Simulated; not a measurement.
Co3W:
```
CELL_PARAMETERS angstrom
      3.56466     0.00000     0.00000
      0.00000     3.56466     0.00000
      0.00000     0.00000     3.56466
ATOMIC_POSITIONS crystal
  Co 0.50000 0.50000 0.00000
  Co 0.00000 0.50000 0.50000
  Co 0.50000 0.00000 0.50000
  W  0.00000 0.00000 0.00000
```
The run is spin-polarised; directions of the spins, atom by atom: ↓ ↓ ↓ ↑.

Relaxed with r²SCAN. Special points in fractions of this cell's reciprocal vectors: Γ (0.000, 0.000, 0.000); X (0.000, 0.500, 0.000); M (0.500, 0.500, 0.000); R (0.500, 0.500, 0.500).

Task: List the band energies nearest the Fermi level at these points for r²SCAN in a plane-wave PAW code.

Result: In eV from the Fermi level; about four levels below and three above (degenerate sets whole), none deeper than 8.9 eV; points with the same levels are listed once.

```tsv
k	below	above
Γ ↑	-1.72 -1.72 -1.72 -0.64 -0.64	0.18 0.93 0.93 0.93
X ↑	-1.04 -0.85 -0.85 -0.38	0.17 0.17 0.93
M ↑	-1.39 -1.39 -1.30 -1.01 -0.21	0.82 0.82 0.94
R ↑	-0.93 -0.27 -0.27 -0.27	0.53 0.53 0.53
Γ ↓	-0.46 -0.33 -0.33 -0.33	1.72 1.72 2.67 2.67 2.67
X ↓	-0.72 -0.37 -0.37 -0.33	0.83 1.27 2.97
M ↓	-1.63 -1.63 -1.45 -1.39	0.30 0.30 1.13
R ↓	-0.50 -0.50 -0.50 -0.06 -0.06 -0.06	1.21 1.21 1.21
```

Space group Pm-3m (Cu3Au type). The first step of the workflow began from a Materials Project structure, measured or hypothetical; the Crystallography Open Database copy checked does not list it. COD files the formula under space group No. 194. Whether it is the stable phase at ambient conditions was not checked. Symmetry was held in the r²SCAN relaxation; whether a distortion lowers the energy is not shown. Spin order of the final state: ferrimagnetic, the only order run, not a proven ground state. Other orbital occupations within this spin state were not tried. This spin order keeps the full cubic symmetry. Spin–orbit coupling is left out wherever it is not named.

Potentials: the later of the program's two PAW sets.
